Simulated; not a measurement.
GaP in space group P6_222 (No. 180; Ga on 3c, P on 3d) at seven volumes, HSE06 in a plane-wave PAW code, shape and atoms relaxed at each. One row is withheld.

| V (Å³/atom) | P (GPa) | gap on the k-mesh (eV) |
|---|---|---|
| 16.698 | 11.05 | 1.12 |
| 17.249 | 6.75 | 1.07 |
| 17.799 | ? | ? |
| 18.349 | 0.00 | 0.95 |
| 18.900 | -2.64 | 0.89 |
| 19.450 | -4.87 | 0.84 |
| 20.001 | -6.77 | 0.71 |

**Question.** Fit the shown pressures and predict the withheld one.

**Answer.** P = (3/2)B₀(x^(7/2) − x^(5/2))[1 + (3/4)(B′ − 4)(x − 1)] with x = (V₀/V)^(2/3). Least squares on the six rows gives V₀ = 18.349 Å³/atom, B₀ = 95.1 GPa, B′ = 4.43. At V = 17.799, x = 1.0205 and P = 3.10 GPa. The run itself gave 3.10 GPa.

**Question.** Do the same for the gap.

**Answer.** A parabola in y = ln(V/V₀) gives E_g = 0.96 + (-2.2)y + (-6)y² eV; at y = -0.0304 that is 1.02 eV. The run gave 1.01 eV. The curvature comes mostly from the largest volume, where the gap falls abruptly faster than between the other rows. One parabola doesn't describe such a kink, so these coefficients shouldn't be used beyond the table.

The cell is a constructed one: a structure type filled with these elements; neither database checked (COD, Materials Project) lists it. It is not the phase usual at ambient conditions (space group No. 216). The HSE06 relaxation kept the symmetry of its start; whether a distortion lowers the energy is not shown. Spin–orbit coupling is left out wherever it is not named.

Potentials: the later of the program's two PAW sets.
